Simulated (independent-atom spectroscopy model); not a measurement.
## Photoelectron survey of Sr₂Fe₂Se₂OF₂

Material: Sr₂Fe₂Se₂OF₂, density 5.05 g/cm³ (from a DFT-relaxed cell). Simulated without chemical shifts from Dirac-Slater cross sections, dipole angular factors and TPP-2M paths; analyser transmission is flat. The TPP-2M gap parameter is set to 0, which shortens the paths if the solid is an insulator. At this photon energy non-dipole terms are ignored and TPP-2M is extrapolated. Listed are full shells bound by more than 14 eV, with kinetic energy above 150 eV and area above 1 % of the strongest (a doublet is listed only if both partners pass the cuts on binding and kinetic energy, and then whole if its stronger partner passes 1 %); Auger lines and the 2s levels of N, O and F are left out, and shallow levels are bands in real solids.

Conditions: photon energy 2984.3 eV, 54.7° between source and analyser.

Peaks as binding energy (eV) (assignment, relative intensity): 20.1 (Sr 4p3/2, 3.2), 21.6 (Sr 4p1/2, 1.7), 38.9 (Sr 4s, 2.4), 52.7 (Fe 3p, 7.6), 54.6 (Se 3d5/2, 3.6), 55.5 (Se 3d3/2, 2.5), 91.3 (Fe 3s, 5.5), 134.2 (Sr 3d5/2, 8.4), 136.0 (Sr 3d3/2, 5.9), 160.7 (Se 3p3/2, 16.3), 166.5 (Se 3p1/2, 8.7), 229.6 (Se 3s, 11.3), 270.0 (Sr 3p3/2, 25.5), 280.3 (Sr 3p1/2, 13.6), 358.7 (Sr 3s, 14.9), 532.0 (O 1s, 5.4), 685.4 (F 1s, 16.3), 706.8 (Fe 2p3/2, 35.2), 719.9 (Fe 2p1/2, 18.4), 844.6 (Fe 2s, 29.3), 1433.9 (Se 2p3/2, 86.6), 1474.3 (Se 2p1/2, 45.0), 1652.0 (Se 2s, 36.9), 1940.0 (Sr 2p3/2, 100.0), 2007.0 (Sr 2p1/2, 50.6), 2216.0 (Sr 2s, 29.8).
